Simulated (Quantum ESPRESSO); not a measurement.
## Band energies of WSe2 monolayer

```xyz
3
Lattice="3.2866 0.0000 0.0000 -1.6433 2.8463 0.0000 0.0000 0.0000 16.3000" Properties=species:S:1:pos:R:3 pbc="T T T"
Se     0.0000     1.8975    -1.6853
Se     0.0000     1.8975     1.6853
W      1.6433     0.9488     0.0000
```

PBE (stringent potentials; Quantum ESPRESSO, PseudoDojo norm-conserving, 104 Ry, scalar-relativistic); path ΓMKΓ; energies in eV from the valence-band maximum.

```csv
k (1/Å),point,band 27,band 28,band 29,band 30,band 31,band 32,band 33,band 34
0.00,Γ,-2.29,-2.27,-1.17,-1.17,-0.43,2.98,2.98,3.13
0.11,,-2.35,-2.26,-1.23,-1.16,-0.43,2.88,2.93,3.05
0.33,,-2.87,-1.98,-1.67,-1.28,-0.56,2.17,2.55,2.76
0.44,,-3.24,-1.95,-1.76,-1.49,-0.74,1.95,2.57,2.60
0.66,,-4.10,-2.48,-1.92,-1.30,-1.18,2.00,2.33,3.05
0.77,,-4.40,-2.68,-2.06,-1.27,-1.11,2.20,2.33,3.32
0.99,,-4.21,-2.93,-2.20,-1.08,-0.90,2.44,2.68,3.67
1.10,M,-4.20,-2.96,-2.22,-1.02,-0.87,2.47,2.80,3.71
1.32,,-4.14,-3.15,-2.19,-2.03,-0.50,2.39,2.93,3.74
1.42,,-4.08,-3.27,-2.71,-2.22,-0.37,2.23,3.08,3.32
1.63,,-4.21,-3.70,-3.35,-2.37,-0.08,1.78,2.82,3.43
1.74,K,-4.38,-3.75,-3.34,-2.41,0.00,1.67,2.77,3.52
1.94,,-4.02,-3.62,-3.41,-2.22,-0.27,1.97,2.87,3.17
2.04,,-4.02,-3.46,-3.29,-2.03,-0.46,2.08,2.90,2.91
2.23,,-4.32,-3.43,-2.49,-1.60,-0.70,1.75,2.65,2.80
2.33,,-3.90,-3.30,-2.13,-1.42,-0.77,1.65,2.53,2.66
2.53,,-3.25,-2.59,-1.82,-1.19,-0.76,1.82,2.45,2.45
2.62,,-2.99,-2.12,-1.91,-1.13,-0.63,2.02,2.44,2.59
2.82,,-2.51,-2.18,-1.40,-1.13,-0.46,2.64,2.71,2.97
3.02,Γ,-2.29,-2.27,-1.17,-1.17,-0.43,2.98,2.98,3.13
```

The PBE gap is indirect, 1.65 eV, from K to 46 % of the way from K to Γ; the smallest direct gap is 1.67 eV. The valence-band maximum lies 5.04 eV below the vacuum level.

Spin-orbit coupling is left out, which matters for elements this heavy: edges can move by tenths of an eV.

Geometry relaxed with PBE+D3(BJ).
